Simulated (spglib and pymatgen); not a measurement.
## Sr$_{2}$Sb: a form to analyse

```yaml
crystal:
  lattice:
    - [-2.52736, 2.52736, 8.91745]
    - [2.52736, -2.52736, 8.91745]
    - [2.52736, 2.52736, -8.91745]
  atoms:
    - { symbol: Sr, position: [0.00000, 0.50000, 0.50000] }
    - { symbol: Sr, position: [0.50000, 0.00000, 0.50000] }
    - { symbol: Sr, position: [0.32191, 0.32191, 0.00000] }
    - { symbol: Sr, position: [0.67809, 0.67809, 0.00000] }
    - { symbol: Sb, position: [0.13467, 0.13467, 0.00000] }
    - { symbol: Sb, position: [0.86533, 0.86533, 0.00000] }
```

Problem. Write the same structure as an XYZ file.

Solution. 
```xyz
6
Lattice="-2.5274 2.5274 8.9175 2.5274 -2.5274 8.9175 2.5274 2.5274 -8.9175" Properties=species:S:1:pos:R:3 pbc="T T T"
Sr     2.5274     0.0000     0.0000
Sr     0.0000     2.5274     0.0000
Sr     0.0000     0.0000     5.7412
Sr     0.0000     0.0000    12.0937
Sb     0.0000     0.0000     2.4018
Sb     0.0000     0.0000    15.4331
```

The structure is the DFT-relaxed one (GGA, GGA+U or r2SCAN) of Materials Project entry mp-15624. (spglib and pymatgen; tolerance 0.01 Å.)
